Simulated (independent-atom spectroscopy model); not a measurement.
Simulated ion backscattering from a thin film (Rutherford cross sections with L'Ecuyer screening, mean atomic weights, no energy loss or resonances); ideal resolution, and atoms about as light as the ion give no peak. Conditions: 0.3 MeV ¹H ions, scattering angle 170°.

Question: Which composition gives this spectrum?

| energy (keV) | relative intensity |
| --- | --- |
| 271.5 | 4.2 |
| 280.2 | 8.3 |
| 289.7 | 100.0 |

In this model the signal per atom, relative to the largest, is 0.170 for the peak at 271.5, 0.332 for the peak at 280.2, 1.00 for the peak at 289.7.

A. Ca₂In₂Ni
B. CaIn₄Ni
C. Ca₃In₄Ni₈
D. CaIn₂Ni

Answer: B. Assignments: 271.5 Ca, 280.2 Ni, 289.7 In. Intensity over signal per atom gives Ca 4.2/0.170 ≈ 25, Ni 8.3/0.332 ≈ 25, In 100.0/1.00 ≈ 100, in the ratio 1 : 1 : 4.
